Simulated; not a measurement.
## Ca7SnN6, one structure, two calculations

Cell: a Materials Project structure (computed, not necessarily an observed phase), atoms as given.

Space group Ibam (No. 72); a = 6.3807, b = 11.8485, c = 12.7763 Å.

| site | Wyckoff | site symmetry | x | y | z |
| --- | --- | --- | --- | --- | --- |
| Ca1 | 8j | ..m | 0.2157 | 0.4524 | 0.5000 |
| Ca5 | 16k | 1 | 0.3771 | 0.2776 | 0.1267 |
| Ca13 | 4b | 222 | 0.0000 | 0.5000 | 0.2500 |
| Sn | 4a | 222 | 0.0000 | 0.0000 | 0.7500 |
| N17 | 16k | 1 | 0.2973 | 0.3855 | 0.3236 |
| N25 | 8j | ..m | 0.1208 | 0.3483 | 0.0000 |

One atom of each set is listed; the run and its k-mesh use a cell of 28 atoms with edges of 9.28, 9.28, 9.28 Å.

First run. Method: Kohn–Sham DFT, PBE, plane waves and PAW, scalar-relativistic, 420 eV cutoff, Γ-centred 5×5×5 k-points, Fermi–Dirac smearing 0.02 eV.

```csv
site,V_zz (10²¹ V/m²),η
Ca1,4.53,0.73
Ca5,-3.56,0.48
Ca13,-4.85,0.77
Sn,10.61,0.27
N17,3.79,0.57
N25,-1.15,0.10
```

Second run. The same atoms and settings, except that the functional is r2SCAN and the cutoff is 500 eV.

(1) Given the first result, estimate the second.

## Answers

(1) 

```json
{"site": "Ca1", "V_zz": "4.70", "η": "0.72", "change of V_zz": "+0.17"}
{"site": "Ca5", "V_zz": "-3.67", "η": "0.47", "change of V_zz": "-0.11"}
{"site": "Ca13", "V_zz": "-5.10", "η": "0.79", "change of V_zz": "-0.25"}
{"site": "Sn", "V_zz": "10.43", "η": "0.27", "change of V_zz": "-0.18"}
{"site": "N17", "V_zz": "3.95", "η": "0.58", "change of V_zz": "+0.16"}
{"site": "N25", "V_zz": "-1.28", "η": "0.13", "change of V_zz": "-0.13"}
```

The largest change of V_zz is on Ca13, from -4.85 to -5.10. In per cent, |V_zz| changes by +3 to +5 on Ca, -2 on Sn, +4 to +11 on N (all sites that start above 0.5). Isomer shifts (Sn against SnO₂, from the density at the nucleus and a line fitted to measured compounds for each functional; the lines scatter by about 0.1 mm/s, so smaller changes between functionals mean little): Sn 0.91 → 0.96 mm/s.

For the first run: Without spin–orbit coupling (the program notes it for Sn) the gradients can shift by some per cent, and by up to a factor of two, as the program warns.
For the second run: Without spin–orbit coupling (the program notes it for Sn) the gradients can shift by some per cent, and by up to a factor of two, as the program warns. With these PAW files V_zz is typically within 2 to 3 % of all-electron values, but misses above 10 % occur on Sn.

Of two timed runs behind this (inputs of 28 atoms), the shorter needed 2.9 min of wall time and the longer 5.7 min, on 2 threads of Intel Xeon at 2.5 GHz (Skylake/Cascade Lake). Launch command: `dft run input.yaml --threads 2 --pin off --max-ram 5120MiB --backend cpu --events-out ev --progress --plain --runs-dir out`. The hosts were shared, so the times are rough. The program was a development build.
